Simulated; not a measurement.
**NbTe₄ and its competing phases**

Theory: DFT PBE, scalar-relativistic, plane waves, PAW. Settings: cutoff 420 eV, Γ-centred meshes spaced at most about 0.3 Å⁻¹, and about 0.25 Å⁻¹ or finer for metals (2π included), Gaussian smearing. Spin is collinear in cells that carry moments; the others ran without spin or lost their moments.

Formation energies are uncorrected and refer to the elements' standard structures at the same level.

All energies are static (0 K, no zero-point motion). These runs have no spin–orbit coupling, which can matter for Te. The reference form of Te is held partly by dispersion forces, which this level lacks. The magnetic state reached may not be the lowest.

The competitors are the elements and 7 reference phases of this chemical system (from databases or known types: Nb2Te3, Nb3Te, Nb3Te4, Nb5Te4, NbTe, NbTe2, NbTe4), relaxed at the same level; other known phases may be missing.

The candidate was reached from: random cell.

```xyz
5
Lattice="6.2055 0.0000 0.0000 -3.1027 5.3741 0.0000 0.0000 0.0000 5.3409" Properties=species:S:1:pos:R:3 pbc="T T T"
Nb    0.0000    0.0000    2.6705
Te    3.1027    0.0000    2.6705
Te   -1.5514    2.6870    2.6705
Te    1.5514    2.6870    2.6705
Te    0.0000    0.0000    0.0000
```

**Question.** Is it stable, and against what?

**Answer.** Not the lowest form: another structure of the same formula lies lower. Its formation energy is 0.273 eV/atom. The lowest competing phase at this composition is this:

```json
{"phase": "NbTe4", "space group": "P4/mcc (No. 124)", "source": "COD", "share of atoms": "1.0000", "ΔE_f (eV/atom)": "-0.321"}
```

The candidate lies 0.59 eV/atom above this phase. The candidate matches no cell in the subsets of the Crystallography Open Database and the Materials Project at hand. A phase this far over the hull is unlikely to be made. It carries parallel moments up to 0.4 μB.
